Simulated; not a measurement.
Input and command of a calculation (plane waves; scalar-relativistic PAW potentials unless the input names others):

```yaml
crystal:
  lattice:
    - [4.7887491241, 0.0, 0.0]
    - [-2.3943745621, 4.1471783938, 0.0]
    - [0.0, 0.0, 4.5821724804]
  atoms:
    - { symbol: Zr, position: [0.0, 0.0, 0.5] }
    - { symbol: Zr, position: [0.3333333333, 0.6666666667, 0.0] }
    - { symbol: Zr, position: [0.6666666667, 0.3333333333, 0.0] }
    - { symbol: Ni, position: [0.0, 0.0, 0.0] }
basis:
  ecutwfc: 420
  ecutrho_ratio: 2
kpoints:
  mp_grid: { grid: [12, 12, 10] }
hamiltonian:
  xc: pbe
scf:
  occupations: { method: gaussian, width: 0.1 }
  max_iter: 60
output:
  forces: true
  eigenvalues: true
  stress: true
```

```bash
dft run input.yaml --threads 1 --pin off --max-ram 2560MiB --backend cpu --events-out ev --progress --plain --runs-dir out
```

Abridged log:
```
Pseudopotentials: kind: paw
Pseudopotential: Zr, paw, valence charge 12, recommended cutoff 420 eV (normal)
Pseudopotential: Ni, paw, valence charge 18, recommended cutoff 420 eV (normal)
Functional definition: PBE
Crystal: 4 atoms, lattice volume = 91.001 Å³
Basis set: ecut = 420 eV, 1743 PW (Γ), exchange–correlation on 60×60×60 points (8 copies of the dense FFT grid, shifted against one another)
Bands: 33, of which v1, the nominal top of the filled ones, is band 27 counted from 1 (26 counted from 0)
Symmetry: 24 space group operations
Space group: P6/mmm (ITA 191), of the structure as read, at distance tolerance 4.5e-5 Å
k-points: 114 of 1440
Initial density: superposition of atomic densities (neutral atoms: chi_scale 0, normalization atom), corrected by the library's trained network
Initial wavefunctions: pseudopotential atomic-orbital guess
Functional: x = pbe(κ = 0.804, μ = 0.21951497), c = pbe(β = 0.06672455)
SCF iter   1: F=—  HF=-18389.902777 eV  |F-HF|=—  |Δ(HF+E_count)|=         —  Δρ=8.43e-3  dr2=1.57e-1  ethr=1.77e-3  ⟨swp⟩=4.3  Hψ=12926  notcnv=0
SCF iter   2: F=—  HF=-18389.885630 eV  |F-HF|=—  |Δ(HF+E_count)|=   1.71e-2  Δρ=4.74e-3  dr2=4.63e-2  ethr=2.90e-4  ⟨swp⟩=1.0  Hψ=4674  notcnv=0
SCF iter   3: F=—  HF=-18389.877760 eV  |F-HF|=—  |Δ(HF+E_count)|=   7.87e-3  Δρ=1.44e-3  dr2=4.14e-3  ethr=8.58e-5  ⟨swp⟩=2.0  Hψ=4699  notcnv=0  defer=5
SCF iter   4: F=—  HF=-18389.877298 eV  |F-HF|=—  |Δ(HF+E_count)|=   4.62e-4  Δρ=9.40e-4  dr2=7.78e-4  ethr=7.66e-6  ⟨swp⟩=2.0  Hψ=4476  notcnv=0  defer=6
SCF iter   5: F=—  HF=-18389.877095 eV  |F-HF|=—  |Δ(HF+E_count)|=   2.03e-4  Δρ=2.65e-4  dr2=1.28e-4  ethr=1.44e-6  ⟨swp⟩=2.0  Hψ=4849  notcnv=0  defer=6
SCF iter   6: F=—  HF=-18389.877076 eV  |F-HF|=—  |Δ(HF+E_count)|=   1.94e-5  Δρ=8.00e-5  dr2=1.43e-5  ethr=2.37e-7  ⟨swp⟩=2.0  Hψ=4882  notcnv=0  defer=6
SCF iter   7: F=—  HF=-18389.877077 eV  |F-HF|=—  |Δ(HF+E_count)|=   1.24e-6  Δρ=2.15e-5  dr2=5.02e-7  ethr=2.65e-8  ⟨swp⟩=2.2  Hψ=4769  notcnv=0  defer=106
SCF iter   8: F=-18389.877077 eV  HF=-18389.877077 eV  |F-HF|=2.71e-9  |Δ(HF+E_count)|=   1.79e-8  Δρ=3.93e-6  dr2=1.78e-8  ethr=1.85e-10  ⟨swp⟩=8.3  Hψ=15239  notcnv=0
SCF 1 converged in 8 iterations: F = -18389.877077 eV  dr2 = 1.78e-8
SCF converged after 8 iterations
Free energy (F): -18389.877077 eV
Harris-Foulkes:  -18389.877077 eV  (|F-HF|=2.71e-9)
Internal energy: -18389.864032 eV  (E = F + TS)
E sigma→0 (E₀):  -18389.870555 eV
Entropy (-TS):   -0.013045 eV (-3.261 meV/atom)
Fermi energy:    12.503773 eV
--- Forces (eV/Å), atoms counted from 1 ---
  atom   1  Zr     0.00000000     0.00000000     0.00000000
  atom   2  Zr     0.00000000     0.00000000     0.00000000
  atom   3  Zr     0.00000000     0.00000000     0.00000000
  atom   4  Ni     0.00000000     0.00000000     0.00000000
--- Stress (GPa, compression-positive) ---
        0.143900       0.000000       0.000000
        0.000000       0.143900       0.000000
        0.000000       0.000000       0.058730
  P = ⅓ Tr σ = 0.1155 GPa (1.155 kbar)
```

**Question.** Find the fault.

**Answer.** The fault is a density cutoff too low for products of the waves, which reach up to 4 times the waves' cutoff (basis.ecutrho_ratio: not typed → 2, the first being the value of the sound run). Setting it back cures it. The log, from which this was withheld above, says: «Warning: basis.ecutrho_ratio = 2 (ecutrho = 840 eV) is below the records' recommended 1680 eV» «settings of this run that can trade accuracy for cost: basis.ecutrho_ratio < 4. Do not mix this run's numbers with those of runs without the same settings; the input reference describes each key» The run converged all the same, with an energy at zero smearing 2.02 meV/atom below the reference's, pressure 0.12 GPa, largest force 0.000 eV/Å, no gap on the mesh, so convergence alone doesn't show that an input is right. A reference run on usual settings, whose relaxation ended at this geometry, converged, and the end of its own relaxation has pressure 0.01 GPa, largest force 0.000 eV/Å, no gap on the mesh.

Time: 29 s on 1 thread of Arm Neoverse V1 (shared host), peak memory 0.55 GiB.